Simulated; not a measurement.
Relaxed Cu₃N (ReO3 type, space group Pm-3m):

```xyz
4
Lattice="3.7872 0.0000 0.0000 0.0000 3.7872 0.0000 0.0000 0.0000 3.7872" Properties=species:S:1:pos:R:3 pbc="T T T"
N      0.0000     0.0000     0.0000
Cu     1.8936     0.0000     0.0000
Cu     0.0000     0.0000     1.8936
Cu     0.0000     1.8936     0.0000
```

In this cell atom 2 (Cu, nearest neighbour N at 1.894 Å; its periodic images, 3.8 Å or more away, move with it) is moved by s along Cartesian x, unit vector (1.000, 0.000, 0.000); all other atoms and the cell stay fixed.

The numbers are results of r2SCAN (plane waves to 500 eV, PAW, scalar-relativistic), not measurements. k mesh 7×7×7 (Γ-centred), Fermi-Dirac smearing 0.05 eV. Energies are smeared free energies. Left out: 4 of 11 points, with atoms too close for the PAW data. Cu3N is run without spin polarisation. Cu3N was relaxed with its symmetry unable to fall. ΔE is measured from the undisplaced structure.

Successive frames, forces in eV/Å:

```csv
frame,ΔE (meV/cell),F on N1,F on Cu2,F on Cu3,F on Cu4
s = 0.114 Å,143,"(2.194, 0.000, 0.000)","(-2.584, 0.000, 0.000)","(0.195, 0.000, 0.000)","(0.195, 0.000, 0.000)"
s = 0.000 Å,0,"(0.000, 0.000, 0.000)","(0.000, 0.000, 0.000)","(0.000, 0.000, 0.000)","(0.000, 0.000, 0.000)"
s = -0.114 Å,143,"(-2.194, 0.000, 0.000)","(2.584, 0.000, 0.000)","(-0.195, 0.000, 0.000)","(-0.195, 0.000, 0.000)"
```

Q: What are the energy and the forces in the next frame, s = -0.228 Å?

A: ΔE (meV/cell) = 623.

| atom | Fx | Fy | Fz |
|---|---|---|---|
| N1 | -5.263 | 0.000 | 0.000 |
| Cu2 | 6.056 | 0.000 | 0.000 |
| Cu3 | -0.397 | 0.000 | 0.000 |
| Cu4 | -0.397 | 0.000 | 0.000 |

(A displaced cell: forces are minus the slopes of the energy, force constants its curvatures, and phonons follow from these.)
